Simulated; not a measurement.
Sr3CoN3 — electric field gradients

The cell is a Materials Project structure (computed, not necessarily an observed phase), its atoms then relaxed with PBE in this cell.

```yaml
crystal:
  lattice:
    - [7.59246, 0.00000, 0.00000]
    - [-3.79623, 6.57527, 0.00000]
    - [0.00000, 0.00000, 5.27765]
  atoms:
    - { symbol: Sr, position: [0.91609, 0.63860, 0.25000] }
    - { symbol: Sr, position: [0.72251, 0.08391, 0.25000] }
    - { symbol: Sr, position: [0.36140, 0.27749, 0.25000] }
    - { symbol: Sr, position: [0.08391, 0.36140, 0.75000] }
    - { symbol: Sr, position: [0.27749, 0.91609, 0.75000] }
    - { symbol: Sr, position: [0.63860, 0.72251, 0.75000] }
    - { symbol: Co, position: [0.66667, 0.33333, 0.75000] }
    - { symbol: Co, position: [0.33333, 0.66667, 0.25000] }
    - { symbol: N, position: [0.88500, 0.57517, 0.75000] }
    - { symbol: N, position: [0.69017, 0.11500, 0.75000] }
    - { symbol: N, position: [0.42483, 0.30983, 0.75000] }
    - { symbol: N, position: [0.11500, 0.42483, 0.25000] }
    - { symbol: N, position: [0.30983, 0.88500, 0.25000] }
    - { symbol: N, position: [0.57517, 0.69017, 0.25000] }
```

Sites (sets of like atoms) are named by element and the number of their first atom in this list.

Method: Kohn–Sham DFT, PBE+U (U = 3.4 eV on Co d), plane waves and PAW, scalar-relativistic, collinear spin, 420 eV cutoff, Γ-centred 5×5×6 k-points, Fermi–Dirac smearing 0.05 eV. Start moments as typed (μB): 0 0 0 0 0 0 -4 4 0 0 0 0 0 0 by atom. The program fits them to the shells of the files, so those used differ somewhat.

V_zz is the principal component of the electric field gradient with the largest magnitude, η = (V_xx − V_yy)/V_zz and C_Q = eQV_zz/h.

⁸⁷Sr: I = 9/2, Q = 305.0 mb; Co-59: I = 7/2, Q = 420.0 mb; ¹⁴N: I = 1, Q = 20.44 mb. Q values from Pyykkö, Mol. Phys. 116, 1328 (2018).

Q: Give the quadrupolar parameters of the distinct sites.

A: 

```json
{"site": "Sr", "atoms (order as listed)": "1, 2, 3, 4, 5, 6", "first shell": "5 N at 2.62–2.80 Å", "V_zz (10²¹ V/m²)": "9.33", "η": "0.15", "C_Q (MHz)": "68.8"}
{"site": "Co", "atoms (order as listed)": "7, 8", "first shell": "3 N at 1.75 Å", "V_zz (10²¹ V/m²)": "9.08", "η": "0.00", "C_Q (MHz)": "92.2"}
{"site": "N", "atoms (order as listed)": "9, 10, 11, 12, 13, 14", "first shell": "1 Co at 1.75 Å; also 5 Sr at 2.62–2.80 Å", "V_zz (10²¹ V/m²)": "-1.12", "η": "0.27", "C_Q (MHz)": "-0.552"}
```

An axis of threefold or higher order runs through Co, so V_zz lies along it and η is zero.

At this cell the principal stresses reach 5 GPa in size with PBE+U, which can matter for small gradients. The largest force is 1.6 eV/Å, so the atoms aren't at the calculated equilibrium and relaxing them would move these values. With no gap above 0.1 eV, as in a metal, the gradients can converge slowly in k. Without spin–orbit coupling (the program notes it for Sr) the gradients can shift by some per cent, and by up to a factor of two, as the program warns. With these PAW files V_zz is typically within 2 to 3 % of all-electron values, but misses above 10 % occur on Co. Semilocal functionals make gaps too small and can close them, so the real compound need not be a metal. The magnetic order is the one that the run reached from its start moments, not necessarily the measured one.

Cost: the run behind this (14 atoms in its input) took 5.6 min of wall time on one thread of Intel Xeon at 2.5 GHz (Skylake/Cascade Lake), with a peak memory of 1.1 GiB. The command was `dft run input.yaml --threads 1 --pin off --max-ram 3072MiB --backend cpu --events-out ev --progress --plain --runs-dir out`. The host was shared with other jobs. The program was a development build.
